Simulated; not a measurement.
Structure relaxation, FeNi

The start is a relaxed FeNi cell with every coordinate shifted by Gaussian noise of σ = 0.1 Å. The structure is fully relaxed (lattice and positions, P = 0) with PBEsol (plane waves to 420 eV, PAW, scalar-relativistic). The first steps use a coarse 13×13×9 k-mesh.

Starting cell:
```
CELL_PARAMETERS angstrom
      2.46742     0.00000     0.00000
      0.00000     2.46742     0.00000
      0.00000     0.00000     3.53397
ATOMIC_POSITIONS crystal
  Fe 0.99666 0.96212 0.00912
  Ni 0.50480 0.49308 0.53894
```
Spin-polarised start, with parallel moments on Fe.

Q: How much energy is released per atom?

A: 0.03 eV/atom.

Q: Is the parent structure recovered?

A: The parent structure is recovered, P4/mmm (No. 123).

Q: How do the shortest distances between atoms change?

A: The closest pairs of elements (up to four, under 3.6 Å), start → end: Fe–Ni 2.36 → 2.48 Å; Fe–Fe 2.47 → 2.47 Å; Ni–Ni 2.47 → 2.47 Å.

Q: Is the relaxed structure metallic? Give its gap.

A: No gap (metallic).

Q: What magnetic moments remain?

A: Net 1.57 μB/atom, ferromagnetic.

Relaxed structure:

Space group P4/mmm (No. 123); a = 2.4674 Å, b = 2.4674 Å, c = 3.5340 Å, α = 90.00°, β = 90.00°, γ = 90.00°

```
atom  site  symmetry       x       y       z
----  ----  --------  ------  ------  ------
Fe      1c     4/mmm  0.5000  0.5000  0.0000
Ni      1b     4/mmm  0.0000  0.0000  0.5000
```

Final values are on a 19×19×13 k-mesh of the relaxed cell. Spin state reached: ferromagnetic (net 1.57 μB/atom), from parallel starting moments; other spin orders were not run from this start.

The cell that was disturbed is our relaxation of an entry of Materials Project.
